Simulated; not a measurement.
Simulated powder pattern, Cu Kα, λ = 1.54184 Å (kinematic, ideal powder, no thermal factors, no anomalous dispersion; the 30 strongest lines at most, above 1 %, up to 2θ = 90°):

| 2θ (°) | I/Imax (%) |
|---|---|
| 24.17 | 4.1 |
| 29.87 | 100 |
| 33.67 | 11 |
| 35.00 | 11 |
| 35.21 | 8.6 |
| 38.09 | 2.3 |
| 42.15 | 2.0 |
| 42.99 | 1.9 |
| 43.12 | 2.5 |
| 49.35 | 16 |
| 49.51 | 15 |
| 50.49 | 17 |
| 52.83 | 4.1 |
| 54.77 | 3.6 |
| 57.88 | 13 |
| 59.64 | 16 |
| 59.91 | 15 |
| 62.06 | 8.3 |
| 66.67 | 2.8 |
| 73.50 | 2.1 |
| 73.94 | 2.1 |
| 74.43 | 2.0 |
| 80.21 | 4.1 |
| 80.45 | 3.6 |
| 81.97 | 4.7 |
| 83.74 | 2.0 |
| 84.20 | 2.6 |
| 84.62 | 2.6 |
| 84.98 | 2.0 |
| 88.27 | 1.9 |

The pattern belongs to a structure relaxed with DFT-PBE with PAW potentials.

**Question.** Which compound is it?
A) Mg3SnO, anti-perovskite
B) ZrO2, Pca2_1 (Zr on 4a, O on 4a, O on 4a)
C) Al2O3, corundum
D) Zr, diamond

**Answer.** B, ZrO2, Pca2_1 (Zr on 4a, O on 4a, O on 4a)

**Question.** Give the lattice parameters.

**Answer.** a = 5.324 Å, b = 5.098 Å, c = 5.128 Å.

The PBE relaxation kept the symmetry of its start. No spin polarisation was allowed.

Potentials: the earlier of the program's two PAW sets.
